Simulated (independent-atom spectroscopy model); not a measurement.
## X-ray reflectivity of C / Sc / VO₂ / InP

Calculated: specular X-ray reflectivity by Parratt recursion with Névot-Croce roughness and Henke factors; no beam divergence or background; θ is the grazing angle of incidence, not 2θ. Photon energy 8047.8 eV; layers from the top.

```
layer  density (g/cm³)  thickness (nm)  roughness of its top (nm)
    C             2.13             7.7                        0.2
   Sc             2.56            14.9                       0.31
  VO₂             3.91            5.82                       0.99
  InP             4.81       substrate                       0.49
```

(θ (°), log₁₀ R): (0.080, 0.00), (0.110, -0.01), (0.140, -0.01), (0.170, -0.02), (0.200, -0.04), (0.230, -0.13), (0.260, -0.95), (0.290, -0.45), (0.320, -1.03), (0.350, -2.58), (0.380, -2.36), (0.410, -2.06), (0.440, -2.20), (0.470, -2.46), (0.500, -2.70), (0.530, -2.93), (0.560, -3.04), (0.590, -2.85), (0.620, -2.68), (0.650, -2.68), (0.680, -2.89), (0.710, -3.41), (0.740, -3.87), (0.770, -3.37), (0.800, -3.15), (0.830, -3.22), (0.860, -3.58), (0.890, -4.39), (0.920, -4.23), (0.950, -3.76), (0.980, -3.68), (1.010, -3.86), (1.040, -4.18), (1.070, -4.24), (1.100, -4.05), (1.130, -3.98), (1.160, -4.05), (1.190, -4.15), (1.220, -4.16), (1.250, -4.15)

The reflectivity stays below one half from 0.26° on. Away from its ends the grid shows 6 minima deeper than 0.02 in log₁₀ R, and log₁₀ R is -4.1 at 1.25°.
